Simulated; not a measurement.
# Yb: computed property card

Yb:
```
Yb
1.0
    3.45095     0.00000     0.00000
   -1.72547     2.98861     0.00000
    0.00000     0.00000     5.69329
Yb
2
Cartesian
  0.00000   1.99241   1.42332
  1.72547   0.99620   4.26996
```

Space group P6_3/mmc (No. 194), hcp (Mg type); conventional cell a = 3.451 Å, b = 3.451 Å, c = 5.693 Å, α = 90.00°, β = 90.00°, γ = 120.00°.

Method: LDA (plane waves, PAW). Geometry: relaxed at this level of theory. Other levels are named where they apply.

**Cell and energy**

Volume per atom: 29.36 Å³
Density: 9.79 g/cm³

**Electronic structure**

Electronic character: metallic (no gap)
Density of states at the Fermi level: 1.3 states/eV per atom (mean over ±0.08 eV)

**Magnetism**

* **Magnetic order**: non-magnetic (starting moments vanished)

**Mechanics**

* **Bulk modulus (Birch–Murnaghan fit)**: 24.5 GPa
* **Pressure derivative B′**: 4.0
* **Elastic constants (relaxed ions, GPa)**: C11 = 42.9, C12 = 28.6, C13 = 4.1, C33 = 65.3, C44 = 14.6
* **Mechanical stability**: stable (all eigenvalues of C positive)
* **Hill bulk and shear moduli**: 25.0 and 13.0 GPa
* **Young's modulus**: 33.3 GPa
* **Poisson's ratio**: 0.28
* **Debye temperature from the elastic constants**: 124 K

The workflow started from an entry of the Crystallography Open Database (COD), which files this formula under 2 space groups. It is not the phase usual at ambient conditions (space group No. 225). Symmetry was held in the LDA relaxation; whether a distortion lowers the energy is not shown. The workflow began spin-polarised and lost its moments. The volume moved by -29 % from the start of the relaxation. The filed cell (83.3 Å³ for two atoms) is close to the volume of real ytterbium metal, so this LDA calculation makes the metal far too small and dense, and its elastic constants belong to that compressed volume. The 4f shell is in the valence. No Hubbard U is applied. As this level gives no gap, shear constants depend on the k-mesh and smearing (Fermi–Dirac, 0.1 eV here). Axis ratios of metals converge slowly with the k-mesh, so a and c are less sure than the volume. Spin–orbit coupling is left out wherever it is not named.

Potentials: the later of the program's two PAW sets.
